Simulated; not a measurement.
A starting guess for Ag$_{2}$O:

```yaml
crystal:
  lattice:
    - [4.73061, 0.00000, 0.00000]
    - [0.00000, 4.73061, 0.00000]
    - [0.00000, 0.00000, 4.73061]
  atoms:
    - { symbol: Ag, position: [0.75000, 0.75000, 0.75000] }
    - { symbol: Ag, position: [0.75000, 0.25000, 0.25000] }
    - { symbol: Ag, position: [0.25000, 0.25000, 0.75000] }
    - { symbol: Ag, position: [0.25000, 0.75000, 0.25000] }
    - { symbol: O, position: [0.00000, 0.00000, 0.00000] }
    - { symbol: O, position: [0.50000, 0.50000, 0.50000] }
```

Q: What pressure does PBEsol in a plane-wave PAW code find here?

A: -1.3 GPa.

Q: Cell and atoms are relaxed under the start's symmetry. What changes?

A: The volume shrinks by 1.5 % and the energy changes by -1 meV/atom; space group Pn-3m. Structure at the end of this first relaxation, on a coarse k-mesh:
```yaml
crystal:
  lattice:
    - [4.70762, 0.00000, 0.00000]
    - [0.00000, 4.70762, 0.00000]
    - [0.00000, 0.00000, 4.70762]
  atoms:
    - { symbol: Ag, position: [0.75000, 0.75000, 0.75000] }
    - { symbol: Ag, position: [0.75000, 0.25000, 0.25000] }
    - { symbol: Ag, position: [0.25000, 0.25000, 0.75000] }
    - { symbol: Ag, position: [0.25000, 0.75000, 0.25000] }
    - { symbol: O, position: [0.00000, 0.00000, 0.00000] }
    - { symbol: O, position: [0.50000, 0.50000, 0.50000] }
```

Symmetry was held in the PBEsol relaxation. The run is not spin-polarised.

Potentials: the later of the program's two PAW sets.
